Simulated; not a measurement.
Is this Zn₃SeS₂ stable against decomposition?

Theory: DFT PBE, scalar-relativistic, plane waves, PAW. Settings: cutoff 420 eV, Γ-centred meshes spaced at most about 0.3 Å⁻¹ (2π included), Gaussian smearing. No spin polarisation.

The zero of energy is the elements' standard structures at the same level; no fitted shifts are applied.

These are static total energies at zero pressure. The reference forms of S and Se are held partly by dispersion forces, which this level lacks.

The competitors are the elements and 6 reference phases of this chemical system (from databases or known types: Zn2SeS, ZnS, ZnS2, ZnS3, ZnSe, ZnSe2), relaxed at the same level; other known phases may be missing.

The candidate was reached from: Se and S ordered on wurtzite sites.

```cif
data_structure
_symmetry_space_group_name_H-M 'P6_3mc'
_symmetry_Int_Tables_number 186
_cell_length_a 3.9121
_cell_length_b 3.9121
_cell_length_c 19.2675
_cell_angle_alpha 90.000
_cell_angle_beta 90.000
_cell_angle_gamma 120.000
_cell_volume 255.37
loop_
_atom_site_label
_atom_site_type_symbol
_atom_site_symmetry_multiplicity
_atom_site_Wyckoff_symbol
_atom_site_fract_x
_atom_site_fract_y
_atom_site_fract_z
_atom_site_occupancy
Zn1 Zn 2 b 0.33333 0.66667 0.00689 1
Zn2 Zn 2 b 0.33333 0.66667 0.33019 1
Zn3 Zn 2 b 0.33333 0.66667 0.66844 1
Se1 Se 2 b 0.33333 0.66667 0.45912 1
S1 S 2 b 0.33333 0.66667 0.12914 1
S2 S 2 b 0.33333 0.66667 0.79122 1
```

Question: Where does it stand against these competitors?

Answer: Not stable. Its formation energy is -0.772 eV/atom. The lowest competing mixture at this composition is this:

| phase | space group | source | share of atoms | ΔE_f (eV/atom) |
| --- | --- | --- | --- | --- |
| ZnS | F-43m (No. 216) | COD | 0.6667 | -0.822 |
| ZnSe | F-43m (No. 216) | Materials Project | 0.3333 | -0.713 |

The mixture lies at -0.786 eV/atom, and the candidate lies 14 meV/atom above it. The candidate matches no cell in the subsets of the Crystallography Open Database and the Materials Project at hand. That margin is within the range where metastable phases are often made. Whether it is a true minimum wasn't tested by phonons.
